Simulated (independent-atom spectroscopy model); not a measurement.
# Ca₃Pd₂: neutron scattering length density

Material: Ca₃Pd₂, density 4.252 g/cm³ (from a DFT-relaxed cell). Computed from tabulated neutron scattering lengths and cross sections; absorption goes as the wavelength, and magnetic scattering is left out.

Wavelength 1.798 Å.

```
Scattering length density                                : 1.99 × 10⁻⁶ Å⁻²
Critical q                                               : 0.0100 Å⁻¹
Absorption coefficient                                   : 0.116 cm⁻¹
Incoherent coefficient                                   : 0.00258 cm⁻¹
N × coherent cross section (no crystal structure)        : 0.132 cm⁻¹
1/e length, absorption and incoherent                    : 84.3 mm
X-ray scattering length density at Cu Kα (rₑNΣf₁, Henke) : 33.3 × 10⁻⁶ Å⁻²
```
